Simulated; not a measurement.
A run. Input:

Input:
```yaml
crystal:
  lattice:
    - [0.0, 2.2861883827, 2.2861883827]
    - [2.2861883827, 0.0, 2.2861883827]
    - [2.2861883827, 2.2861883827, 0.0]
  atoms:
    - { symbol: C, position: [0.0, 0.0, 0.0] }
    - { symbol: Hf, position: [0.5, 0.5, 0.5] }
kpoints:
  mp_grid: { grid: [15, 15, 15] }
  band_path:
    path:
      - [[0.0, 0.0, 0.0], [0.5, 0.0, 0.5], [0.625, 0.25, 0.625]]  # Γ-X-U
      - [[0.375, 0.375, 0.75], [0.0, 0.0, 0.0], [0.5, 0.5, 0.5], [0.5, 0.25, 0.75], [0.5, 0.0, 0.5]]  # K-Γ-L-W-X
    npoints: 18
basis: { xc_grid: 2 }
hamiltonian:
  xc: lda
  pseudopotentials: { kind: paw }
scf:
  n_extra_bands: 8
  convergence: { dr2_threshold: 0.0000000001 }
  occupations: { method: gaussian, width: 0.05 }
checkpoint: { write: metal.run }
output:
  forces: true
  stress: true
  eigenvalues: true
  cutoff_correction: 700 eV
  dos:
    e_range: [-15.0, 12.0]
    de: 0.05
    nscf_kmesh: { grid: [23, 23, 23] }
    projected: { site_lists: { cell: [C, Hf] } }
```

Output (shortened):

```
Pseudopotential: C, paw, valence charge 4
Pseudopotential: Hf, paw, valence charge 26
Functional definition: SPW92
Crystal: 2 atoms, lattice volume = 23.898 Å³
Basis set: ecut = 420 eV, 459 PW (Γ), exchange–correlation on 48×48×48 points (8 copies of the dense FFT grid, shifted against one another)
Bands: 23, of which v1, the nominal top of the filled ones, is band 15 counted from 1 (14 counted from 0)
Symmetry: 48 space group operations
Space group: Fm-3m (ITA 225), of the structure as read, at distance tolerance 2.9e-5 Å
k-points: 120 of 3375
SCF iter   1: F=—  HF=-15721.882337 eV  |F-HF|=—  |Δ(HF+E_count)|=         —  Δρ=8.53e-3  dr2=2.07e-2  ethr=1.77e-3  ⟨swp⟩=5.4  Hψ=11652  notcnv=0  defer=49
preconditioner: auto → Kerker (q_TF=auto, 2.834 Å⁻¹)
SCF iter   2: F=—  HF=-15721.877658 eV  |F-HF|=—  |Δ(HF+E_count)|=   4.68e-3  Δρ=3.72e-3  dr2=2.37e-3  ethr=6.91e-5  ⟨swp⟩=1.8  Hψ=4018  notcnv=0  defer=210
SCF iter   3: F=—  HF=-15721.877246 eV  |F-HF|=—  |Δ(HF+E_count)|=   4.12e-4  Δρ=1.54e-3  dr2=3.56e-4  ethr=7.90e-6  ⟨swp⟩=2.0  Hψ=3563  notcnv=0  defer=210
SCF iter   4: F=—  HF=-15721.877044 eV  |F-HF|=—  |Δ(HF+E_count)|=   2.02e-4  Δρ=8.95e-4  dr2=8.31e-5  ethr=1.19e-6  ⟨swp⟩=2.5  Hψ=4474  notcnv=0  defer=210
SCF iter   5: F=—  HF=-15721.877032 eV  |F-HF|=—  |Δ(HF+E_count)|=   1.15e-5  Δρ=1.28e-4  dr2=1.53e-6  ethr=2.77e-7  ⟨swp⟩=2.4  Hψ=4058  notcnv=0  defer=210
SCF iter   6: F=—  HF=-15721.877035 eV  |F-HF|=—  |Δ(HF+E_count)|=   2.85e-6  Δρ=3.44e-5  dr2=2.05e-7  ethr=5.11e-9  ⟨swp⟩=3.3  Hψ=4890  notcnv=0  defer=210
SCF iter   7: F=—  HF=-15721.877035 eV  |F-HF|=—  |Δ(HF+E_count)|=   4.36e-7  Δρ=1.25e-5  dr2=2.93e-8  ethr=6.85e-10  ⟨swp⟩=2.7  Hψ=4627  notcnv=0  defer=210
SCF iter   8: F=—  HF=-15721.877035 eV  |F-HF|=—  |Δ(HF+E_count)|=   3.43e-8  Δρ=2.55e-6  dr2=1.33e-9  ethr=9.75e-11  ⟨swp⟩=2.1  Hψ=4304  notcnv=0  defer=210
SCF iter   9: F=-15721.877035 eV  HF=-15721.877035 eV  |F-HF|=5.09e-11  |Δ(HF+E_count)|=   2.56e-9  Δρ=2.61e-7  dr2=1.65e-11  ethr=1.00e-12  ⟨swp⟩=8.2  Hψ=15285  notcnv=0
SCF 1 converged in 9 iterations: F = -15721.877035 eV  dr2 = 1.65e-11
NSCF: frozen V_eff on 110 k-points
NSCF: frozen V_eff on 364 k-points
SCF converged after 9 iterations
Free energy (F): -15721.877035 eV
Harris-Foulkes:  -15721.877035 eV  (|F-HF|=5.09e-11)
Internal energy: -15721.876457 eV  (E = F + TS)
E sigma→0 (E₀):  -15721.876746 eV
Entropy (-TS):   -0.000577 eV (-0.289 meV/atom)
Estimated correction to a cutoff of 700 eV: -0.005352 eV
Fermi energy:    20.883605 eV
--- Per-component energies (eV) ---
  E_band       = 138.789999
  E_kinetic    = 515.457836
  E_local      = -4865.932538  (includes V_loc(G=0)·N_el)
  E_nonlocal   = -1203.839218
  E_hartree    = 2308.136355
  E_xc         = -347.251814
  E_vxc        = -328.534402  (∫ρ·V_xc dr)
  E_paw        = -6778.171570  (= ΣΔE_a)
  E_vpaw       = 1405.365674  (= ΣTr[D̂ρ^β])
  E_aug_tail   = 0.000007  (compensation charges beyond the density's cutoff)
  E_ewald      = -5352.795591
  E_core_change = 2.520075  (= ΣΔE_core)
  E_smearing   = -0.000577  (= −TS)
  E_closure    = 0.000000  (closes the sum)
  Σ components = -15721.877035   (vs F -15721.877035, Δ=0.00e0)
  [band-id]    e_kinetic+e_local+e_nonlocal+2·e_hartree+e_vxc+e_vpaw+e_augmentation_tail = 138.790069   (vs E_band 138.789999, Δ=7.07e-5)
--- Forces (eV/Å), atoms counted from 1 ---
  atom   1  C      0.00000000     0.00000000     0.00000000
  atom   2  Hf     0.00000000     0.00000000     0.00000000
  max |Σ_I F_I| component: 0.0 eV/Å
--- Stress (GPa, compression-positive) ---
       -0.000871       0.000000       0.000000
        0.000000      -0.000871       0.000000
        0.000000       0.000000      -0.000871
  P = ⅓ Tr σ = -0.0009 GPa (-0.009 kbar)
--- Band table (eV; the first three rows and the last of 120) ---
  k-point 0: bands = ["-39.9971", "-8.4422", "-8.4422", "-8.4422", "8.4609", "9.9957", "9.9997", "9.9997", "9.9997", "10.0995", "10.0995", "10.0995", "22.0111", "22.0111", "22.0111", "22.1851", "22.1851", "22.1851", "24.3455", "24.3455", "28.3788", "32.0932", "46.3694"]
  k-point 1: bands = ["-39.9949", "-8.4806", "-8.4458", "-8.4458", "8.5805", "9.9976", "10.0016", "10.0028", "10.0028", "10.0965", "10.0965", "10.0996", "21.0960", "21.3673", "21.3673", "22.4629", "22.4629", "22.8318", "24.9525", "24.9525", "28.6188", "32.4180", "44.6042"]
  k-point 2: bands = ["-39.9885", "-8.5875", "-8.4559", "-8.4559", "8.9229", "10.0026", "10.0117", "10.0117", "10.0124", "10.0884", "10.0884", "10.0999", "19.9390", "20.4521", "20.4521", "22.8493", "22.8493", "23.3111", "26.1946", "26.1946", "29.2356", "33.3216", "42.2863"]
  k-point 119: bands = ["-39.9278", "-8.9654", "-8.9341", "-8.7262", "9.9676", "10.0280", "10.0383", "10.0410", "10.0634", "10.0691", "10.0693", "11.3734", "17.5891", "18.1605", "18.3251", "24.2824", "25.0076", "27.8735", "28.4727", "29.7500", "34.6090", "35.4206", "35.8590"]
```

Cost: about 17 core-seconds (a rough figure) on shared cores.

Symmetry was held in the LDA relaxation; of distortions, only those at the zone centre were tested. No spin polarisation was allowed. Scalar-relativistic: spin–orbit coupling is off unless named, which matters more the heavier the elements.

Potentials: the later of the program's two PAW sets.

The program is a plane-wave DFT code.
